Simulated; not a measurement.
ThAs$_{2}$: single run

Input:

```yaml
crystal:
  lattice:
    - [4.09350241, 0.0, 0.0]
    - [0.0, 4.09350241, 0.0]
    - [0.0, 0.0, 8.59074478]
  atoms:
    - { symbol: As, position: [0.0, 0.0, 0.0] }
    - { symbol: As, position: [0.5, 0.5, 0.0] }
    - { symbol: As, position: [0.5, 0.0, 0.64] }
    - { symbol: As, position: [0.0, 0.5, 0.36] }
    - { symbol: Th, position: [0.5, 0.0, 0.28] }
    - { symbol: Th, position: [0.0, 0.5, 0.72] }
  symmetry: { tolerance: 0.0003 }
kpoints:
  mp_grid: { grid: [5, 5, 2], shift: [0, 0, 0] }
magnetization:
  spin_polarized: false
scf:
  occupations: { method: fermi_dirac, width: 0.0124 }
hamiltonian:
  pseudopotentials: { kind: paw }
  xc: r2scan
basis:
  ecutwfc: 500
  xc_grid: 2
output:
  forces: true
  stress: true
  eigenvalues: true
  write_density: true
  write_potential: true
  elf: true
  volumetric_format: npy
```

Run with:

```bash
dft run input.yaml --threads 1 --pin off --max-ram 2560MiB --backend cpu --events-out ev --progress --plain --runs-dir out
```

Origin of the cell: a database entry, scaled a little.

Output (shortened):

```
Pseudopotentials: kind: paw
Pseudopotential: As, paw, valence charge 15, recommended cutoff 500 eV (meta_gga), As.paw
Pseudopotential: Th, paw, valence charge 12, recommended cutoff 500 eV (meta_gga), Th.paw
Functional definition: r2SCAN
  exchange = r2scan_x(k0 = k0, k1 = k1, a1 = a1)
  correlation = r2scan_c
Crystal: 6 atoms, lattice volume = 143.953 Å³
Basis set: ecut = 500 eV, 3711 PW (Γ), exchange–correlation on 60×60×128 points (8 copies of the dense FFT grid, shifted against one another)
Bands: 51, of which v1, the nominal top of the filled ones, is band 42 counted from 1 (41 counted from 0)
Symmetry: 16 space group operations
Space group: P4/nmm (ITA 129), of the structure as read, at distance tolerance 1.6e-3 Å
[… 7 lines left out …]
Initial density: superposition of atomic densities (neutral atoms: chi_scale 0, normalization atom), corrected by the library's trained network
Functional: x = r2scan, c = r2scan; τ floored in thin density (d = 2e-4 eV/Å³)
SCF iter   1: F=—  HF=-45954.510582 eV  Δρ=9.33e-3  dr2=2.60e-1  dr2_τ=2.36e-2
SCF iter   2: F=—  HF=-45954.639674 eV  Δρ=4.91e-3  dr2=4.60e-2  dr2_τ=3.06e-3  defer=39
SCF iter   3: F=—  HF=-45954.645788 eV  Δρ=2.78e-3  dr2=1.17e-2  dr2_τ=2.28e-4  defer=39
SCF iter   4: F=—  HF=-45954.649752 eV  Δρ=6.00e-4  dr2=8.11e-4  dr2_τ=2.15e-5  defer=39
SCF iter   5: F=—  HF=-45954.649941 eV  Δρ=2.11e-4  dr2=1.10e-4  dr2_τ=2.24e-6  defer=39
SCF iter   6: F=—  HF=-45954.649927 eV  Δρ=9.45e-5  dr2=2.35e-5  dr2_τ=2.76e-7  defer=39
SCF iter   7: F=—  HF=-45954.649940 eV  Δρ=4.17e-5  dr2=5.35e-6  dr2_τ=3.16e-8  defer=39
SCF iter   8: F=—  HF=-45954.649941 eV  Δρ=9.73e-6  dr2=5.09e-7  dr2_τ=6.71e-9  defer=39
SCF iter   9: F=-45954.649941 eV  HF=-45954.649941 eV  Δρ=2.95e-6  dr2=3.76e-8  dr2_τ=2.96e-10
SCF 1 converged in 9 iterations: F = -45954.649941 eV  dr2 = 3.76e-8
SCF converged after 9 iterations
Free energy (F): -45954.649941 eV
Harris-Foulkes:  -45954.649941 eV  (|F-HF|=1.62e-8)
Internal energy: -45954.645553 eV  (E = F + TS)
E sigma→0 (E₀):  -45954.647747 eV
Entropy (-TS):   -0.004388 eV (-0.731 meV/atom)
Fermi energy:    12.526889 eV
--- Per-component energies (eV) ---
  E_band       = -849.526596
  E_kinetic    = 866.073613
  E_local      = -7478.039471  (includes V_loc(G=0)·N_el)
  E_nonlocal   = -2368.084165
  E_hartree    = 4014.490569
  E_xc         = -1045.820618
  E_vxc        = -731.763982  (∫ρ·V_xc dr)
  E_paw        = -31540.153758  (= ΣΔE_a)
  E_vpaw       = 796.539449  (= ΣTr[D̂ρ^β])
  E_aug_tail   = -0.000024  (compensation charges beyond the density's cutoff)
  E_vtau       = 36.759341  (kinetic-family band-sum trace: ∫τ·v_τ [+ j·A + Jᵃ·Aᵃ] dr)
  E_ewald      = -8397.577668
  E_core_change = -5.534033  (= ΣΔE_core)
  E_smearing   = -0.004388  (= −TS)
  Σ components = -45954.649941   (vs F -45954.649941, Δ=0.00e0)
--- Forces (eV/Å), atoms counted from 1 ---
  atom   1  As    -0.000000     0.000000    -0.000000
  atom   2  As    -0.000000     0.000000     0.000000
  atom   3  As     0.000000     0.000000    -0.239904
  atom   4  As    -0.000000     0.000000     0.239904
  atom   5  Th     0.000000     0.000000     0.074197
  atom   6  Th     0.000000     0.000000    -0.074197
  max |Σ_I F_I| component: 0.0 eV/Å
--- Stress (GPa, compression-positive) ---
        1.387386       0.000000       0.000000
        0.000000       1.387386       0.000000
        0.000000       0.000000       0.070479
  P = ⅓ Tr σ = 0.9484 GPa (9.484 kbar)
```

Caveats: no spin-orbit coupling, though heavy elements are present; the k mesh is coarse if the cell is a metal.

Time: 19 s on 1 thread of Arm Neoverse V1 (shared host), peak memory 0.47 GiB, from the program's own first density.
